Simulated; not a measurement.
Li:
```yaml
crystal:
  lattice:
    - [1.49649, 0.86400, 7.32784]
    - [-1.49649, 0.86400, 7.32784]
    - [0.00000, -1.72799, 7.32784]
  atoms:
    - { symbol: Li, position: [0.77776, 0.77776, 0.77776] }
    - { symbol: Li, position: [0.22224, 0.22224, 0.22224] }
    - { symbol: Li, position: [0.00000, 0.00000, 0.00000] }
```

Relaxed with LDA. Special points in fractions of this cell's reciprocal vectors: Γ (0.000, 0.000, 0.000); T (0.500, 0.500, 0.500); H2 (0.824, 0.176, 0.500); H0 (0.500, -0.176, 0.176); L (0.500, 0.000, 0.000); S0 (0.338, -0.338, 0.000); S2 (0.662, 0.000, 0.338); F (0.500, 0.000, 0.500).

**Question.** List the band energies nearest the Fermi level at these points for LDA in a plane-wave PAW code.

**Answer.** In eV from the Fermi level; about four levels below and three above (degenerate sets whole), none deeper than 8.9 eV; points with the same levels are listed once.

```
k               below                  above
--  -----------------  ---------------------
Γ   -3.58 -1.61 -1.61  5.98 5.98 13.22 13.22
T   -3.08 -3.08 -0.05       3.19 10.94 10.94
H2                  –         1.53 1.87 2.23
L               -0.09         0.87 1.06 3.98
S0                  –         1.53 2.01 2.23
F                   –         0.23 0.30 1.24
```

Space group R-3m (9R (Sm type)). The workflow started from a Materials Project entry (that database holds measured and hypothetical structures alike); the Crystallography Open Database files this formula in space group No. 166, but the cells were not matched. It is not the phase usual at ambient conditions (space group No. 229). The cell was relaxed with LDA under the symmetry of its start; its stability against distortions is not shown here.

Potentials: the later of the program's two PAW sets.
